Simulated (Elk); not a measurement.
**FeCu (Cmmm): Fourier components of the computed spin density**

```
Fe Cu
1.0
     1.43827   -1.98793    0.00000
     1.43827    1.98793    0.00000
     0.00000    0.00000    4.13814
Fe Cu
1 1
Direct
  0.00000 0.00000 0.00000
  0.50000 0.50000 0.50000
```

The source of the geometry is a structure from the Materials Project; atoms and cell stay fixed.

Settings: LDA, 11×11×6 k mesh, Fermi–Dirac smearing of 0.03 eV. Elk is version 11.2.3 with local patches, all-electron APW+lo. Site moments are integrated in spheres about the atoms. Seed fields start moments on Fe1↑.

Site moments (μB): Fe1 2.39, Cu2 0.07. Cell moment 2.46 μB.

F_M is the Fourier component of the spin density over the cell (no orbital part, no thermal factor), F_c that of the electron density; indices refer to the reciprocal vectors of the cell shown.

| h k l | equivalent reflections | sin θ/λ (1/Å) | size of F_M (μB/cell) | size of F_c (e/cell) |
| --- | --- | --- | --- | --- |
| 0 0 0 | 1 | 0.000 | 2.464 | 55.00 |
| 0 0 1 | 2 | 0.121 | 2.056 | ? |
| 0 1 0 | 4 | 0.215 | 1.610 | 3.21 |
| 0 0 -2 | 2 | 0.242 | 1.514 | 40.18 |
| 1 0 -1 | 8 | 0.246 | 1.567 | 39.81 |
| -1 1 0 | 2 | 0.252 | 1.574 | 39.41 |
| -1 1 -1 | 4 | 0.279 | 1.224 | 3.05 |
| 0 -1 -2 | 8 | 0.323 | 0.935 | 2.86 |
| 1 1 0 | 2 | 0.348 | 1.035 | 33.21 |
| -1 1 2 | 4 | 0.349 | 0.990 | 33.16 |
| 0 0 3 | 2 | 0.362 | 0.714 | 2.70 |
| 1 1 1 | 4 | 0.368 | 0.794 | 2.75 |
| -1 2 0 | 4 | 0.415 | 0.606 | 2.55 |
| 0 -1 -3 | 8 | 0.421 | 0.623 | 29.11 |
| -1 -1 2 | 4 | 0.423 | 0.668 | 28.97 |
| -2 0 0 | 4 | 0.429 | 0.643 | 28.68 |
| 1 -2 1 | 8 | 0.433 | 0.650 | 28.48 |
| -1 1 -3 | 4 | 0.441 | 0.526 | 2.48 |
| -2 0 1 | 8 | 0.446 | ? | 2.42 |
| -2 1 2 | 8 | 0.481 | 0.432 | 2.31 |
| 0 0 4 | 2 | 0.483 | 0.384 | 26.05 |
| -2 0 -2 | 8 | 0.492 | 0.441 | 25.59 |
| -1 -1 -3 | 4 | 0.502 | 0.340 | 2.20 |
| 2 -2 0 | 2 | 0.503 | 0.469 | 25.09 |
| 2 -2 1 | 4 | 0.517 | 0.371 | 2.16 |
| 1 0 -4 | 8 | 0.529 | ? | 2.08 |

What belongs in the row "0 0 1", column "size of F_c (e/cell)"?

3.15.

Fill in "size of F_M (μB/cell)" for the row "1 0 -4".

0.265.

Give the missing entry: row "-2 0 1", column "size of F_M (μB/cell)".

0.493.

One atom carries nearly all of the moment. What form factor |F_M|/|F_M(000)| does (0 1 0) give?

0.65 at sin θ/λ = 0.215 1/Å.

Elk makes no search for lower states. These are results for the start and cell typed. The real compound can order otherwise, in a larger cell, or not at all, since semilocal functionals at zero temperature often overstate magnetism.

Run time: the Elk run behind this (2 atoms in its input) took 1.9 min of wall time on 2 threads of Arm Neoverse V1. The command was `OMP_NUM_THREADS=2 elk`. The host was shared with other jobs, which can slow a run.
